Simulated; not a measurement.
Given:

BeSe:
```yaml
crystal:
  lattice:
    - [3.61512, 0.00000, 0.00000]
    - [-1.80756, 3.13079, 0.00000]
    - [0.00000, 0.00000, 5.96395]
  atoms:
    - { symbol: Be, position: [0.33333, 0.66667, 0.99936] }
    - { symbol: Se, position: [0.66667, 0.33333, 0.12564] }
    - { symbol: Be, position: [0.66667, 0.33333, 0.49936] }
    - { symbol: Se, position: [0.33333, 0.66667, 0.62564] }
```

This is the PBEsol-relaxed structure. Cartesian axes are those of the cell as given.

Question: All from PBEsol in a plane-wave PAW code, unless another level is named. Estimate the hole effective mass, band 1 of 2 at the edge.

Answer: 1.2 along x, 1.1 along z (mₑ).

Question: What about the band gap?

Answer: 3.09 eV (indirect).

Question: Give the valence-band maximum.

Answer: at Γ.

Question: What about the conduction-band minimum?

Answer: at K (2 equivalent valleys).

Space group P6_3mc (wurtzite). The start of the workflow was typed in or built on a structure type; neither database checked (COD, Materials Project) lists it. COD files the formula under space group No. 216, so this cell is another polymorph or a model. Its standing as an ambient phase is unchecked. The cell was relaxed with PBEsol under the symmetry of its start; of distortions, only those at the zone centre were tested. Scalar-relativistic: spin–orbit coupling is off unless named, which matters more the heavier the elements.

Potentials: the earlier of the program's two PAW sets. The files were generated under PBE; for other functionals the program regenerates the frozen cores, and for LDA and PBEsol the local potential too.
